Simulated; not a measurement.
In DFT-PBEsol with PAW potentials, GeRh$_{2}$ in the orthorhombic phase (Pnma; Ge on 4c, Rh on 4c, Rh on 4c) relaxes to a = 5.417 Å, b = 4.002 Å, c = 7.577 Å. Against the elements it lies at -0.49 eV/atom, with no fitted shifts.

Electronic character: metallic (no gap).

An equation-of-state fit gives a bulk modulus of 231 GPa.

The workflow started from an entry of the Crystallography Open Database (COD). Its standing as an ambient phase is unchecked. The cell was relaxed with PBEsol under the symmetry of its start; its stability against distortions is not shown here. No spin polarisation was allowed. The references are the lowest solids computed at this level, not always the standard phases. Scalar-relativistic: spin–orbit coupling is off unless named, which matters more the heavier the elements.

Potentials: the later of the program's two PAW sets.
